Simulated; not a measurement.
ZrRu:
```xyz
2
Lattice="3.2700 0.0000 0.0000 0.0000 3.2700 0.0000 0.0000 0.0000 3.2700" Properties=species:S:1:pos:R:3 pbc="T T T"
Zr     1.6350     1.6350     1.6350
Ru     0.0000     0.0000     0.0000
```

Relaxed with PBE. Special points in fractions of this cell's reciprocal vectors: Γ (0.000, 0.000, 0.000); X (0.000, 0.500, 0.000); M (0.500, 0.500, 0.000); R (0.500, 0.500, 0.500).

**Question.** List the band energies nearest the Fermi level at these points for PBE in a plane-wave PAW code.

**Answer.** In eV from the Fermi level; about four levels below and three above (degenerate sets whole), none deeper than 8.9 eV; points with the same levels are listed once.

```tsv
k	below	above
Γ	-4.75 -4.75 -1.63 -1.63 -1.63	1.72 1.72 4.70 4.70 4.70
X	-1.70 -1.70 -1.08 -0.94	1.05 1.05 1.14
M	-4.58 -3.08 -3.08 -0.01	0.57 1.52 1.52
R	-2.70 -2.70 -2.70 -1.92 -1.92 -1.92	0.06 0.06 5.09 5.09
```

Space group Pm-3m (CsCl type). The workflow started from a Materials Project entry (that database holds measured and hypothetical structures alike); the Crystallography Open Database files this formula in space group No. 221, but the cells were not matched. Its standing as an ambient phase is unchecked. Symmetry was held in the PBE relaxation; whether a distortion lowers the energy is not shown. The run is not spin-polarised. Scalar-relativistic: spin–orbit coupling is off unless named, which matters more the heavier the elements.

Potentials: the later of the program's two PAW sets.
